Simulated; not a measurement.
Input:

Input:
```yaml
crystal:
  lattice:
    - [-2.8648460791, 2.8648460791, 5.3874581279]
    - [2.8648460791, -2.8648460791, 5.3874581279]
    - [2.8648460791, 2.8648460791, -5.3874581279]
  atoms:
    - { symbol: Al, position: [0.25, 0.75, 0.5] }
    - { symbol: Al, position: [0.5, 0.5, 0.0] }
    - { symbol: Hg, position: [0.0, 0.0, 0.0] }
    - { symbol: Se, position: [0.1206525729, 0.5826622725, 0.9835459909] }
    - { symbol: Se, position: [0.4173377275, 0.4008837184, 0.5379903004] }
    - { symbol: Se, position: [0.5991162816, 0.1371065819, 0.0164540091] }
    - { symbol: Se, position: [0.862893418, 0.8793474271, 0.4620096996] }
kpoints:
  mp_grid: { grid: [6, 6, 6] }
  band_path:
    path:
      - [[0.0, 0.0, 0.0], [0.0, 0.0, 0.5], [0.25, 0.25, 0.25], [0.0, 0.5, 0.0], [0.0, 0.0, 0.0], [0.5, 0.5, -0.5], [0.3206927343, 0.6793072657, -0.3206927343]]  # Γ-X-P-N-Γ-M-S
      - [[-0.3206927343, 0.3206927343, 0.3206927343], [0.0, 0.0, 0.0]]  # S_0-Γ
      - [[0.0, 0.0, 0.5], [-0.1413854686, 0.1413854686, 0.5]]  # X-R
      - [[0.5, 0.5, -0.1413854686], [0.5, 0.5, -0.5]]  # G-M
      - [VBM, CBM]
    npoints: 8
basis: { xc_grid: 2 }
hamiltonian:
  xc: pbesol
  pseudopotentials: { kind: paw }
magnetization: { noncollinear: true, spin_orbit: true }
scf:
  n_extra_bands: 14
  convergence: { dr2_threshold: 0.0000000001 }
  occupations: { method: gaussian, width: 0.01 }
checkpoint: { write: soc.run }
output: { eigenvalues: true }
```

Output (shortened):

```
Pseudopotential: Al, paw_fr, valence charge 3
Pseudopotential: Hg, paw_fr, valence charge 20
Pseudopotential: Se, paw_fr, valence charge 16
Functional definition: PBEsol
non-collinear run that drives no moment, with spin-orbit …
Crystal: 7 atoms, lattice volume = 176.867 Å³
Basis set: ecut = 420 eV, 3467 PW (Γ), exchange–correlation on 96×96×96 points (8 copies of the dense FFT grid, shifted against one another)
Bands: 104, of which v1, the nominal top of the filled ones, is band 90 counted from 1 (89 counted from 0)
Symmetry: 4 space group operations + 4 with time reversal
k-points: 36 of 216 (time reversal used)
Projection manifold: j_resolved (fully-relativistic pseudo-atomic orbitals)
SCF iter   1: F=—  HF=-36459.596781 eV  |F-HF|=—  |Δ(HF+E_count)|=         —  Δρ=3.27e-2  dr2=1.74e0  dr2_m=0.00e0 (ungated)  ethr=3.10e-3  |M|=0.00e0 ∫|m|=0.00e0 μB  |m|>n=0.0e0 m-floor=0.0e0 τ_xc=0.0e0  β_m=0.30  ⟨swp⟩=6.4  Hψ=15832  notcnv=0  defer=63
preconditioner: auto → Resta (q_TF=auto, 2.438 Å⁻¹)
spin=Noncollinear: Resta preconditioning applied to the charge; magnetization (m_x, m_y, m_z) channels mix plain (no charge-response kernel on spin).
SCF iter   2: F=—  HF=-36459.302788 eV  |F-HF|=—  |Δ(HF+E_count)|=   2.94e-1  Δρ=2.25e-2  dr2=8.01e-1  dr2_m=0.00e0 (ungated)  ethr=1.93e-3  |M|=0.00e0 ∫|m|=0.00e0 μB  |m|>n=0.0e0 m-floor=0.0e0 τ_xc=0.0e0  β_m=0.60  ⟨swp⟩=2.0  Hψ=5216  notcnv=0  defer=282
SCF iter   3: F=—  HF=-36459.113426 eV  |F-HF|=—  |Δ(HF+E_count)|=   1.89e-1  Δρ=5.06e-3  dr2=4.10e-2  dr2_m=0.00e0 (ungated)  ethr=8.90e-4  |M|=0.00e0 ∫|m|=0.00e0 μB  |m|>n=0.0e0 m-floor=0.0e0 τ_xc=0.0e0  β_m=0.76  ⟨swp⟩=3.0  Hψ=4992  notcnv=0  defer=282
SCF iter   4: F=—  HF=-36459.110509 eV  |F-HF|=—  |Δ(HF+E_count)|=   2.92e-3  Δρ=9.81e-4  dr2=1.96e-3  dr2_m=0.00e0 (ungated)  ethr=4.56e-5  |M|=0.00e0 ∫|m|=0.00e0 μB  |m|>n=0.0e0 m-floor=0.0e0 τ_xc=0.0e0  β_m=0.88  ⟨swp⟩=2.0  Hψ=5764  notcnv=0  defer=284
SCF iter   5: F=—  HF=-36459.111316 eV  |F-HF|=—  |Δ(HF+E_count)|=   8.08e-4  Δρ=2.80e-4  dr2=1.49e-4  dr2_m=0.00e0 (ungated)  ethr=2.17e-6  |M|=0.00e0 ∫|m|=0.00e0 μB  |m|>n=0.0e0 m-floor=0.0e0 τ_xc=0.0e0  β_m=0.94  ⟨swp⟩=2.0  Hψ=6848  notcnv=0  defer=284
SCF iter   6: F=—  HF=-36459.111473 eV  |F-HF|=—  |Δ(HF+E_count)|=   1.57e-4  Δρ=6.06e-5  dr2=8.24e-6  dr2_m=0.00e0 (ungated)  ethr=1.66e-7  |M|=0.00e0 ∫|m|=0.00e0 μB  |m|>n=0.0e0 m-floor=0.0e0 τ_xc=0.0e0  β_m=0.97  ⟨swp⟩=2.0  Hψ=5040  notcnv=0  defer=284
SCF iter   7: F=—  HF=-36459.111474 eV  |F-HF|=—  |Δ(HF+E_count)|=   6.42e-7  Δρ=1.54e-5  dr2=5.73e-7  dr2_m=0.00e0 (ungated)  ethr=9.16e-9  |M|=0.00e0 ∫|m|=0.00e0 μB  |m|>n=0.0e0 m-floor=0.0e0 τ_xc=0.0e0  β_m=0.85  ⟨swp⟩=2.0  Hψ=6628  notcnv=0  defer=284
SCF iter   8: F=—  HF=-36459.111474 eV  |F-HF|=—  |Δ(HF+E_count)|=   2.56e-7  Δρ=7.00e-6  dr2=1.03e-7  dr2_m=0.00e0 (ungated)  ethr=6.36e-10  |M|=0.00e0 ∫|m|=0.00e0 μB  |m|>n=0.0e0 m-floor=0.0e0 τ_xc=0.0e0  β_m=0.85  ⟨swp⟩=2.0  Hψ=6412  notcnv=0  defer=284
SCF iter  11: F=-36459.111474 eV  HF=-36459.111474 eV  |F-HF|=2.18e-11  |Δ(HF+E_count)|=  8.08e-10  Δρ=8.53e-8  dr2=1.69e-11  dr2_m=0.00e0 (ungated)  ethr=1.00e-12  |M|=0.00e0 ∫|m|=0.00e0 μB  |m|>n=0.0e0 m-floor=0.0e0 τ_xc=0.0e0  ⟨swp⟩=10.0  Hψ=13023  notcnv=0…
SCF 1 converged in 11 iterations: F = -36459.111474 eV  dr2 = 1.69e-11
NSCF: frozen V_eff on 36 k-points
NSCF: frozen V_eff on 36 k-points
NSCF: frozen V_eff on 36 k-points
NSCF: frozen V_eff on 2 k-points
NSCF: frozen V_eff on 8 k-points
NSCF: frozen V_eff on 7 k-points
NSCF: frozen V_eff on 3 k-points
NSCF: frozen V_eff on 3 k-points
NSCF: frozen V_eff on 3 k-points
NSCF: frozen V_eff on 85 k-points
SCF converged after 11 iterations
Magnetization: |M| = 0.0000 μB,  M = (+0.0000, +0.0000, +0.0000) μB
Absolute magnetization: 0.0000 μB (∫|m|)
  site 0: m = (+0.0000, +0.0000, +0.0000) μB, |m| = 0.0000 μB  (R = 0.99 Å)
  site 1: m = (+0.0000, +0.0000, +0.0000) μB, |m| = 0.0000 μB  (R = 0.99 Å)
  site 2: m = (+0.0000, +0.0000, +0.0000) μB, |m| = 0.0000 μB  (R = 1.09 Å)
  site 3: m = (+0.0000, +0.0000, +0.0000) μB, |m| = 0.0000 μB  (R = 0.99 Å)
  site 4: m = (+0.0000, +0.0000, +0.0000) μB, |m| = 0.0000 μB  (R = 0.99 Å)
  site 5: m = (+0.0000, +0.0000, +0.0000) μB, |m| = 0.0000 μB  (R = 0.99 Å)
  site 6: m = (+0.0000, +0.0000, +0.0000) μB, |m| = 0.0000 μB  (R = 0.99 Å)
Free energy (F): -36459.111474 eV
Harris-Foulkes:  -36459.111474 eV  (|F-HF|=2.18e-11)
Internal energy: -36459.111474 eV  (E = F + TS)
E sigma→0 (E₀):  -36459.111474 eV
Fermi energy:    7.129206 eV
--- Per-component energies (eV) ---
  E_band       = -2113.777280
  E_kinetic    = 1124.810530
  E_local      = -14170.010154  (includes V_loc(G=0)·N_el)
  E_nonlocal   = -2288.825550
  E_hartree    = 6751.656014
  E_xc         = -711.088035
  E_vxc        = -712.507709  (∫ρ·V_xc dr)
  E_paw        = -18210.925600  (= ΣΔE_a)
  E_vpaw       = 429.444991  (= ΣTr[D̂ρ^β])
  E_aug_tail   = -0.001532  (compensation charges beyond the density's cutoff)
  E_ewald      = -8959.148652
  E_core_change = 4.421508  (= ΣΔE_core)
  E_smearing   =  0.000000  (= −TS)
  E_closure    =  0.000000  (closes the sum)
  Σ components = -36459.111474   (vs F -36459.111474, Δ=0.00e0)
  [band-id]    e_kinetic+e_local+e_nonlocal+2·e_hartree+e_vxc+e_vpaw+e_augmentation_tail = -2113.777397   (vs E_band -2113.777280, Δ=-1.17e-4)
--- Band table (eV; the first three rows and the last of 36) ---
  k-point 0: bands = ["-107.3129", "-107.3129", "-69.4117", "-69.4117", "-51.0780", "-51.0780", "-51.0708", "-51.0708", "-40.7825", "-40.7825", "-40.7825", "-40.7825", "-40.7824", "-40.7824", "-40.7823", "-40.7823", "-40.7302", "-40.7302", "-40.7302", …
  k-point 1: bands = ["-107.3129", "-107.3129", "-69.4117", "-69.4117", "-51.0780", "-51.0780", "-51.0708", "-51.0708", "-40.7825", "-40.7825", "-40.7824", "-40.7824", "-40.7824", "-40.7824", "-40.7823", "-40.7823", "-40.7302", "-40.7302", "-40.7302", …
  k-point 2: bands = ["-107.3129", "-107.3129", "-69.4117", "-69.4117", "-51.0780", "-51.0780", "-51.0708", "-51.0708", "-40.7825", "-40.7825", "-40.7824", "-40.7824", "-40.7824", "-40.7824", "-40.7823", "-40.7823", "-40.7302", "-40.7302", "-40.7302", …
  k-point 35: bands = ["-107.3129", "-107.3129", "-69.4117", "-69.4117", "-51.0780", "-51.0780", "-51.0709", "-51.0709", "-40.7825", "-40.7825", "-40.7825", "-40.7825", "-40.7824", "-40.7824", "-40.7823", "-40.7823", "-40.7302", "-40.7302", "-40.7302", …
```

Cost: about 10 core-minutes (a rough figure) on shared cores.

Space group I-4. The first step of the workflow began from a Materials Project structure, measured or hypothetical; the Crystallography Open Database files this formula in space group No. 82, but the cells were not matched. Its standing as an ambient phase is unchecked. The cell was relaxed with PBEsol under the symmetry of its start; its stability against distortions is not shown here.

Potentials: the later of the program's two PAW sets.

The program is a plane-wave DFT code.
